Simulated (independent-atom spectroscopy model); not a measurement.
## X-ray reflectivity of Cr / Si

Simulated: specular X-ray reflectivity by Parratt recursion with Névot-Croce roughness and Henke factors; no beam divergence or background; θ is the grazing angle of incidence, not 2θ. Photon energy 8047.8 eV; layers from the top.

```
layer  density (g/cm³)  thickness (nm)  roughness of its top (nm)
   Cr             7.04            45.3                       0.34
   Si             2.33       substrate                       0.44
```

(θ (°), log₁₀ R): (0.070, -0.02), (0.090, -0.02), (0.110, -0.03), (0.130, -0.03), (0.150, -0.04), (0.170, -0.05), (0.190, -0.05), (0.210, -0.06), (0.230, -0.07), (0.250, -0.08), (0.270, -0.09), (0.290, -0.11), (0.310, -0.14), (0.330, -0.17), (0.350, -0.24), (0.370, -0.40), (0.390, -0.61), (0.410, -0.87), (0.430, -0.98), (0.450, -1.08), (0.470, -1.42), (0.490, -1.32), (0.510, -1.37), (0.530, -1.75), (0.550, -1.74), (0.570, -1.58), (0.590, -1.78), (0.610, -2.19), (0.630, -1.98), (0.650, -1.84), (0.670, -2.07), (0.690, -2.50), (0.710, -2.26), (0.730, -2.08), (0.750, -2.25), (0.770, -2.72), (0.790, -2.59), (0.810, -2.31), (0.830, -2.37), (0.850, -2.79), (0.870, -2.97), (0.890, -2.58), (0.910, -2.50), (0.930, -2.77), (0.950, -3.25), (0.970, -2.94), (0.990, -2.69), (1.010, -2.78), (1.030, -3.22), (1.050, -3.38)

The reflectivity stays below one half from 0.37° on. Away from its ends the grid shows 7 minima deeper than 0.02 in log₁₀ R, and log₁₀ R is -3.4 at 1.05°.
